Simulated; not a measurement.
**Sensitivity of the gradients in TlAg3Te2 to the input**

This input was run with an electronic-structure code:

```yaml
crystal:
  lattice:
    - [2.3, -7.725, 0.0]
    - [2.3, 7.725, 0.0]
    - [0.0, 0.0, 4.76]
  atoms:
    - { symbol: Tl, position: [0.0, 0.0, 0.0] }
    - { symbol: Ag, position: [0.5, 0.5, 0.5] }
    - { symbol: Ag, position: [0.315, 0.685, 0.0] }
    - { symbol: Ag, position: [0.685, 0.315, 0.0] }
    - { symbol: Te, position: [0.125, 0.875, 0.5] }
    - { symbol: Te, position: [0.875, 0.125, 0.5] }
kpoints:
  mp_grid: { grid: [8, 8, 7] }
scf:
  occupations: { method: fermi_dirac, width: 0.05 }
hamiltonian:
  xc: rpbe
  pseudopotentials: { kind: paw }
output:
  forces: true
  stress: true
  populations: true
  efg: { contact_densities: true }
  write_density: true
  write_potential: true
  elf: true
  volumetric_format: npy
```

```sh
dft run input.yaml --threads 1 --pin off --max-ram 3072MiB --backend cpu --events-out ev --progress --plain --runs-dir out
```

It converged. Of its output the block on the nuclei alone is shown, without the SCF iterations, energies, forces and stress (one atom of each set):

```
--- PAW observables at the nuclei: V_zz in 10²¹ V/m², potentials from the cell's mean, atoms counted from 1 ---
  atom   1  Tl V_zz =   +21.549858   η = 0.5233   by run symmetry: allowed
            electrostatic potential = -17132.688670 V   contact ρ = 15293582.058282 e/Å³
  atom   2  Ag V_zz =    +8.704019   η = 0.0829   by run symmetry: allowed
            electrostatic potential = -7476.523966 V   contact ρ = 948872.266580 e/Å³
  atom   3  Ag V_zz =    +1.787161   η = 0.0106   by run symmetry: allowed
            electrostatic potential = -7476.984684 V   contact ρ = 948861.882819 e/Å³
  atom   5  Te V_zz =   -17.830496   η = 0.0148   by run symmetry: allowed
            electrostatic potential = -8648.992824 V   contact ρ = 1469519.255039 e/Å³
```

Task: Can these gradients be trusted, and how do they compare with a run on standard settings?

Result: As results of these settings, within the limits told below. Against the standard input the change is `hamiltonian.xc`: pbe → rpbe. A site carries the number of its first atom; V_zz in 10²¹ V/m².

```json
{"site": "Tl", "V_zz standard": "21.0", "η standard": "0.54", "V_zz here": "21.5", "η here": "0.52"}
{"site": "Ag2", "V_zz standard": "8.16", "η standard": "0.07", "V_zz here": "8.70", "η here": "0.08"}
{"site": "Ag3", "V_zz standard": "1.71", "η standard": "0.01", "V_zz here": "1.79", "η here": "0.01"}
{"site": "Te", "V_zz standard": "-17.56", "η standard": "0.03", "V_zz here": "-17.83", "η here": "0.01"}
```

The largest change of V_zz is on Tl, from 21.0 to 21.5. In per cent, |V_zz| changes by +3 on Tl, +7 on Ag, +2 on Te (all sites that start above 2). SCF iterations: 7 and 7.

On the reference run: At this cell the principal stresses reach 5 GPa in size with PBE, which can matter for small gradients. The largest force is 1.4 eV/Å, so the atoms aren't at the calculated equilibrium and relaxing them would move these values. With no gap above 0.1 eV, as in a metal, the gradients can converge slowly in k. Spin–orbit coupling is left out, which by the program's warning shifts gradients at and beside heavy atoms such as Tl by some per cent, and by up to a factor of two.

Cost: of two timed runs behind this (inputs of 6 atoms), the shorter took 2.2 min of wall time and the longer 2.4 min, on one thread of Arm Neoverse N1. The hosts were shared, so the times are rough. The program was a development build.
